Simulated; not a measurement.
Input file for the unnamed code:

Unnamed-code input:
```yaml
crystal:
  lattice:
    - [-1.4211328021, 1.4211328021, 6.7471823527]
    - [1.4211328021, -1.4211328021, 6.7471823527]
    - [1.4211328021, 1.4211328021, -6.7471823527]
  atoms:
    - { symbol: Ti, position: [0.6772042035, 0.6772042035, 0.0] }
    - { symbol: Ti, position: [0.3227957965, 0.3227957965, 0.0] }
    - { symbol: Cd, position: [0.0, 0.0, 0.0] }
kpoints:
  mp_grid: { grid: [20, 20, 20] }
hamiltonian:
  xc: r2scan
  pseudopotentials: { kind: paw }
scf:
  occupations: { method: gaussian, width: 0.1 }
relax:
  f_tol: 0.01
  max_steps: 60
  cell: { stress_tol: 0.015 }
output: { eigenvalues: true }
```

Output (shortened):

```
Relaxation: its limit of steps is 60 (relax.max_steps)
basis.fft_grid_basis auto: the FFT boxes are laid along the combinations [[1, 0, 1], [0, 1, 1], [0, 0, 1]] of the cell's own vectors, 2.842, 2.842 and 7.040 Å …
Pseudopotentials: kind: paw
Pseudopotential: Ti, paw, valence charge 12
Pseudopotential: Cd, paw, valence charge 20
Functional definition: r2SCAN
Crystal: 3 atoms, lattice volume = 54.507 Å³
Basis set: ecut = 500 eV, 1389 PW (Γ), FFT grids on a1+a3, a2+a3, a3, exchange–correlation on 96×96×216 points (64 copies of the dense FFT grid, shifted against one another)
Bands: 27, of which v1, the nominal top of the filled ones, is band 22 counted from 1 (21 counted from 0)
Symmetry: 16 space group operations
Space group: I4/mmm (ITA 139), of the structure as read, at distance tolerance 3.8e-5 Å
k-points: 641 of 8000
PAW frozen core: Ti, regenerated for the run's functional
PAW frozen core: Cd, regenerated for the run's functional
Initial wavefunctions: pseudopotential atomic-orbital guess
Eigensolver: davidson
Functional: x = r2scan, c = r2scan; τ floored in thin density (d = 2e-4 eV/Å³)
all-band conjugate gradients solve this SCF's bands
the search or the solves at the SCF's close seem to have found levels that the self-consistency loop had missed (the run counts 1) …
SCF 1 converged in 8 iterations: F = -13277.212709 eV  dr2 = 2.26e-8
relax step   1: F+E_penalty+E_count = -13277.21270866 eV  Δ(F+E_penalty+E_count) = +0.000e0 eV  max|allowed force component| = 4.016e-4 eV/Å  Δτ_max = 0.0000 Å  P = -0.021 GPa  Ω = 54.507 Å³  (8 SCF iters, dr2 threshold 1.00e-7 eV, accepted)
density extrapolation: transplant  |δρ|_rms = 3.248e-2 e/Å³  SAD shift = 2.820e-3 e/Å³
Crystal: 3 atoms, lattice volume = 54.501 Å³
Initial density: handed on by an earlier stage of this run
Initial wavefunctions: those handed on with the density
SCF 2 converged in 5 iterations: F = -13277.212745 eV  dr2 = 1.66e-8
relax step   2: F+E_penalty+E_count = -13277.21274493 eV  Δ(F+E_penalty+E_count) = -3.627e-5 eV  max|allowed force component| = 4.888e-4 eV/Å  Δτ_max = 0.0004 Å  P = -0.005 GPa  Ω = 54.501 Å³  energy of the carried Pulay correction = +4.554e-6 eV  (5 SCF …
density extrapolation: transplant  |δρ|_rms = 3.248e-2 e/Å³  SAD shift = 6.301e-4 e/Å³
Crystal: 3 atoms, lattice volume = 54.496 Å³
SCF 3 converged in 5 iterations: F = -13277.212751 eV  dr2 = 6.19e-10
relax step   3: F+E_penalty+E_count = -13277.21275061 eV  Δ(F+E_penalty+E_count) = -5.688e-6 eV  max|allowed force component| = 2.342e-4 eV/Å  Δτ_max = 0.0001 Å  P = +0.004 GPa  Ω = 54.496 Å³  energy of the carried Pulay correction = +7.591e-6 eV  (5 SCF …
Crystal: 3 atoms, lattice volume = 54.496 Å³
Initial wavefunctions: pseudopotential atomic-orbital guess (no wavefunctions were taken with the density)
SCF 4 converged in 5 iterations: F = -13277.212744 eV  dr2 = 1.65e-12
relax step   4: F+E_penalty+E_count = -13277.21274395 eV  Δ(F+E_penalty+E_count) = +6.662e-6 eV  max|allowed force component| = 2.476e-4 eV/Å  Δτ_max = 0.0000 Å  P = +0.004 GPa  Ω = 54.496 Å³  stress off target by 5.66e-3 GPa  SCF on the basis re-selected at …
SCF converged after 5 iterations
Stability not checked: this state was not tested for a lower state beside it, because too few of the mixer's solves of this state at the end of the SCF gave a …
Free energy (F): -13277.212744 eV
Harris-Foulkes:  -13277.212744 eV  (|F-HF|=5.46e-12)
Internal energy: -13277.205358 eV  (E = F + TS)
E sigma→0 (E₀):  -13277.209051 eV
Entropy (-TS):   -0.007386 eV (-2.462 meV/atom)
Fermi energy:    14.293450 eV
--- Per-component energies (eV) ---
  E_band       = -740.076006
  E_kinetic    = 1050.175742
  E_local      = -4701.610373  (includes V_loc(G=0)·N_el)
  E_nonlocal   = 46.726401
  E_hartree    = 2129.350637
  E_xc         = -355.560156
  E_vxc        = -514.152768  (∫ρ·V_xc dr)
  E_paw        = -6216.281521  (= ΣΔE_a)
  E_vpaw       = -916.018672  (= ΣTr[D̂ρ^β])
  E_aug_tail   = 0.000194  (compensation charges beyond the density's cutoff)
  E_vtau       = 36.102208  (kinetic-family band-sum trace: ∫τ·v_τ [+ j·A + Jᵃ·Aᵃ] dr)
  E_ewald      = -5228.934599
  E_core_change = -1.071685  (= ΣΔE_core)
  E_smearing   = -0.007386  (= −TS)
  E_closure    =  0.000000  (closes the sum)
  Σ components = -13277.212744   (vs F -13277.212744, Δ=0.00e0)
--- Forces (eV/Å), atoms counted from 1 ---
  atom   1  Ti     0.00000000     0.00000000    -0.00024761
  atom   2  Ti     0.00000000     0.00000000     0.00024761
  atom   3  Cd     0.00000000     0.00000000     0.00000000
  max |Σ_I F_I| component: 1.19e-18 eV/Å
--- Stress (GPa, compression-positive) ---
        0.003372       0.000000       0.000000
        0.000000       0.003372       0.000000
        0.000000       0.000000       0.005663
  P = ⅓ Tr σ = 0.0041 GPa (0.041 kbar)
  The stress holds the Pulay correction. Without it, at fixed plane waves, as pw.x and ABINIT print it: P = -0.1007 GPa
  The stress includes an estimate of the error left by incomplete SCF convergence (largest component  0.0000 GPa …
--- Band table (eV; the first three rows and the last of 641) ---
  k-point 0: bands = ["-91.4225", "-51.5324", "-51.5324", "-51.4898", "-45.0014", "-44.8786", "-20.3231", "-19.9925", "-19.9925", "-19.8990", "-19.8281", "-19.8281", "4.0872", "4.5477", "5.6124", "5.6124", "5.8912", "6.2136", "10.3436", "10.7156", "12.7374", …
  k-point 1: bands = ["-91.4223", "-51.5340", "-51.5340", "-51.4895", "-44.9973", "-44.8774", "-20.3193", "-20.0133", "-20.0037", "-19.8861", "-19.8406", "-19.8364", "4.1285", "4.5922", "5.5786", "5.5933", "5.8606", "6.3096", "10.4566", "10.7909", "12.7903", …
  k-point 2: bands = ["-91.4216", "-51.5386", "-51.5384", "-51.4887", "-44.9852", "-44.8739", "-20.3093", "-20.0556", "-20.0361", "-19.8757", "-19.8665", "-19.8605", "4.2512", "4.7115", "5.4876", "5.5383", "5.7640", "6.6095", "10.7816", "11.0118", "12.9438", …
  k-point 640: bands = ["-91.4225", "-51.5324", "-51.5324", "-51.4898", "-45.0013", "-44.8787", "-20.3214", "-19.9925", "-19.9925", "-19.9008", "-19.8281", "-19.8281", "4.0869", "4.5445", "5.6127", "5.6127", "5.8912", "6.6333", "8.5094", "12.0911", "12.7574", …
  band table: 27 of 27 bands, residual norms ≤ 1.0e-3 eV
--- Relaxed structure (3 steps of the walk, 3 accepted, 1 SCFs on fresh bases) ---
  F+E_penalty+E_count = -13277.21274395 eV   max|allowed force component| = 2.476e-4 eV/Å   (the final SCF, on the basis selected at the relaxed cell)
to start a new deck from the relaxed geometry:
  cell:  # Å, volume = 54.4965 Å³
    - [-1.4202591572657963, 1.4202591572657963, 6.754192085061867]
    - [1.4202591572657963, -1.4202591572657963, 6.754192085061867]
    - [1.4202591572657963, 1.4202591572657963, -6.754192085061867]
  atoms:
    - { symbol: Ti, position: [0.677228117562513, 0.677228117562513, 0.0] }
    - { symbol: Ti, position: [0.32277188243748706, 0.32277188243748706, 0.0] }
    - { symbol: Cd, position: [0.0, 0.0, 0.0] }
```

Cost: roughly 6 core-minutes on shared cores.

The first step of the workflow began from a Materials Project structure, measured or hypothetical; the Crystallography Open Database files this formula in space group No. 139, but the cells were not matched. Whether it is the stable phase at ambient conditions was not checked. The cell was relaxed with r²SCAN under the symmetry of its start; its stability against distortions is not shown here. No spin polarisation was allowed. Spin–orbit coupling is left out wherever it is not named.

Potentials: the later of the program's two PAW sets.

The unnamed code is a plane-wave DFT program.
